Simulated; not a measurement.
Input file for the program:

Input:
```yaml
crystal:
  lattice:
    - [2.7720310847, 0.0, 0.0]
    - [-1.3860155423, 2.4006493394, 0.0]
    - [0.0, 0.0, 4.1557998627]
  atoms:
    - { symbol: Zn, position: [0.6666666667, 0.3333333333, 0.5] }
    - { symbol: Ir, position: [0.0, 0.0, 0.0] }
kpoints:
  mp_grid: { grid: [17, 17, 10] }
  band_path:
    path:
      - [[0.0, 0.0, 0.0], [0.5, 0.0, 0.0], [0.3333333333, 0.3333333333, 0.0], [0.0, 0.0, 0.0], [0.0, 0.0, 0.5], [0.5, 0.0, 0.5], [0.3333333333, 0.3333333333, 0.5], [0.0, 0.0, 0.5]]  # Γ-M-K-Γ-A-L-H-A
      - [[0.5, 0.0, 0.5], [0.5, 0.0, 0.0]]  # L-M
      - [[0.3333333333, 0.3333333333, 0.5], [0.3333333333, 0.3333333333, 0.0]]  # H-K
    npoints: 12
hamiltonian:
  xc: r2scan
  pseudopotentials: { kind: paw }
scf:
  n_extra_bands: 8
  convergence: { dr2_threshold: 0.0000000001 }
  occupations: { method: gaussian, width: 0.1 }
checkpoint: { write: metal.run }
output:
  forces: true
  stress: true
  eigenvalues: true
  cutoff_correction: 700 eV
  dos:
    e_range: [-15.0, 12.0]
    de: 0.05
    nscf_kmesh: { grid: [26, 26, 15] }
    projected: { site_lists: { cell: [Ir, Zn] } }
```

Output (shortened):

```
Pseudopotential: Zn, paw, valence charge 12
Pseudopotential: Ir, paw, valence charge 17
Functional definition: r2SCAN
Crystal: 2 atoms, lattice volume = 27.655 Å³
Basis set: ecut = 500 eV, 699 PW (Γ), exchange–correlation on 96×96×128 points (64 copies of the dense FFT grid, shifted against one another)
Bands: 23, of which v1, the nominal top of the filled ones, is band 15 counted from 1 (14 counted from 0)
Symmetry: 12 space group operations
Space group: P-6m2 (ITA 187), of the structure as read, at distance tolerance 3.0e-5 Å
k-points: 198 of 2890 (time reversal used)
SCF iter   1: F=—  HF=-15274.828016 eV  |F-HF|=—  |Δ(HF+E_count)|=         —  Δρ=2.03e-2  dr2=5.58e-2  dr2_τ=4.32e-2  ethr=1.77e-3  ⟨swp⟩=5.0  Hψ=19788  notcnv=0  defer=66
preconditioner: auto → none
SCF iter   2: F=—  HF=-15274.845009 eV  |F-HF|=—  |Δ(HF+E_count)|=   1.70e-2  Δρ=5.84e-3  dr2=7.56e-3  dr2_τ=5.00e-4  ethr=1.92e-4  ⟨swp⟩=2.0  Hψ=9293  notcnv=0  defer=562
SCF iter   3: F=—  HF=-15274.844983 eV  |F-HF|=—  |Δ(HF+E_count)|=   2.56e-5  Δρ=5.42e-3  dr2=7.61e-3  dr2_τ=9.22e-4  ethr=2.61e-5  ⟨swp⟩=2.0  Hψ=7070  notcnv=0  defer=562
SCF iter   4: F=—  HF=-15274.843751 eV  |F-HF|=—  |Δ(HF+E_count)|=   1.23e-3  Δρ=1.94e-3  dr2=1.17e-3  dr2_τ=2.11e-4  ethr=2.61e-5  ⟨swp⟩=1.9  Hψ=6435  notcnv=0  defer=562
SCF iter   5: F=—  HF=-15274.843538 eV  |F-HF|=—  |Δ(HF+E_count)|=   2.13e-4  Δρ=4.10e-4  dr2=2.69e-5  dr2_τ=1.25e-6  ethr=4.03e-6  ⟨swp⟩=1.8  Hψ=6225  notcnv=0  defer=562
SCF iter   6: F=—  HF=-15274.843563 eV  |F-HF|=—  |Δ(HF+E_count)|=   2.57e-5  Δρ=1.44e-4  dr2=5.40e-6  dr2_τ=2.22e-7  ethr=9.28e-8  ⟨swp⟩=2.0  Hψ=6186  notcnv=0  defer=562
SCF iter   7: F=—  HF=-15274.843566 eV  |F-HF|=—  |Δ(HF+E_count)|=   2.62e-6  Δρ=3.65e-5  dr2=2.55e-7  dr2_τ=1.57e-8  ethr=1.86e-8  ⟨swp⟩=2.0  Hψ=6125  notcnv=0  defer=562
SCF iter   8: F=—  HF=-15274.843566 eV  |F-HF|=—  |Δ(HF+E_count)|=   2.75e-7  Δρ=3.26e-6  dr2=1.42e-9  dr2_τ=1.37e-10  ethr=8.79e-10  ⟨swp⟩=2.2  Hψ=6214  notcnv=0  defer=562
SCF iter   9: F=-15274.843566 eV  HF=-15274.843566 eV  |F-HF|=6.18e-11  |Δ(HF+E_count)|=   2.67e-9  Δρ=4.97e-7  dr2=2.42e-11  dr2_τ=4.37e-12  ethr=1.00e-12  ⟨swp⟩=8.3  Hψ=22932  notcnv=0
SCF 1 converged in 9 iterations: F = -15274.843566 eV  dr2 = 2.42e-11
NSCF: frozen V_eff on 111 k-points
NSCF: frozen V_eff on 560 k-points
SCF converged after 9 iterations
Free energy (F): -15274.843566 eV
Harris-Foulkes:  -15274.843566 eV  (|F-HF|=6.18e-11)
Internal energy: -15274.841750 eV  (E = F + TS)
E sigma→0 (E₀):  -15274.842658 eV
Entropy (-TS):   -0.001816 eV (-0.908 meV/atom)
Estimated correction to a cutoff of 700 eV: -0.002793 eV
Fermi energy:    18.611738 eV
--- Per-component energies (eV) ---
  E_band       = -61.766295
  E_kinetic    = 755.831065
  E_local      = -2613.152441  (includes V_loc(G=0)·N_el)
  E_nonlocal   = 689.588844
  E_hartree    = 1058.277674
  E_xc         = -380.646686
  E_vxc        = -389.213026  (∫ρ·V_xc dr)
  E_paw        = -11097.067261  (= ΣΔE_a)
  E_vpaw       = -645.384700  (= ΣTr[D̂ρ^β])
  E_aug_tail   = -0.000082  (compensation charges beyond the density's cutoff)
  E_vtau       = 24.008874  (kinetic-family band-sum trace: ∫τ·v_τ [+ j·A + Jᵃ·Aᵃ] dr)
  E_ewald      = -3687.173350
  E_core_change = -0.499512  (= ΣΔE_core)
  E_smearing   = -0.001816  (= −TS)
  E_closure    = 0.000000  (closes the sum)
  Σ components = -15274.843566   (vs F -15274.843566, Δ=0.00e0)
  [band-id]    e_kinetic+e_local+e_nonlocal+2·e_hartree+e_vxc+e_vpaw+e_augmentation_tail+e_vtau = -61.766119   (vs E_band -61.766295, Δ=1.76e-4)
--- Forces (eV/Å), atoms counted from 1 ---
  atom   1  Zn     0.00000000     0.00000000     0.00000000
  atom   2  Ir     0.00000000     0.00000000     0.00000000
  max |Σ_I F_I| component: 1.85e-17 eV/Å
--- Stress (GPa, compression-positive) ---
       -0.000210       0.000000       0.000000
        0.000000      -0.000210       0.000000
        0.000000       0.000000       0.001158
  P = ⅓ Tr σ = 0.0002 GPa (0.002 kbar)
--- Band table (eV; the first three rows and the last of 198) ---
  k-point 0: bands = ["-75.2982", "-31.4158", "-31.4105", "-31.4105", "7.6685", "10.4261", "11.2057", "11.2057", "11.5632", "11.5632", "13.4755", "15.8758", "15.8758", "17.9139", "18.4533", "18.4533", "24.5326", "33.7722", "36.1429", "36.1429", "38.8812", "38.8812", "39.3973"]
  k-point 1: bands = ["-75.2982", "-31.4162", "-31.4104", "-31.4104", "7.7830", "10.4392", "11.2002", "11.2002", "11.5618", "11.5618", "13.3873", "15.8911", "15.8911", "17.4861", "18.4459", "18.4459", "25.1521", "33.7680", "36.1634", "36.1634", "38.1073", "38.6684", "38.6684"]
  k-point 2: bands = ["-75.2982", "-31.4174", "-31.4104", "-31.4104", "8.1197", "10.4701", "11.1870", "11.1870", "11.5568", "11.5568", "13.1001", "15.9323", "15.9323", "16.6025", "18.4253", "18.4253", "26.6265", "33.7653", "36.1234", "36.1234", "36.9214", "38.5518", "38.5518"]
  k-point 197: bands = ["-75.2555", "-31.8117", "-31.7465", "-31.3349", "10.8723", "11.0912", "11.1419", "11.1419", "11.2836", "14.2483", "14.7440", "14.7561", "15.7433", "17.7143", "19.8961", "24.0394", "24.5136", "25.0425", "25.2801", "27.3123", "36.9473", …
```

Cost: roughly 90 core-seconds on shared cores.

The first step of the workflow began from a Materials Project structure, measured or hypothetical; the Crystallography Open Database copy checked does not list it. With Zn and Ir taken as one species the cell has the higher symmetry P6_3/mmc, so it may be an ordered model of a mixed-site phase. Its standing as an ambient phase is unchecked. The cell was relaxed with r²SCAN under the symmetry of its start; whether a distortion lowers the energy is not shown. No spin polarisation was allowed. Scalar-relativistic: spin–orbit coupling is off unless named, which matters more the heavier the elements.

Potentials: the later of the program's two PAW sets.

The program is a plane-wave DFT code.
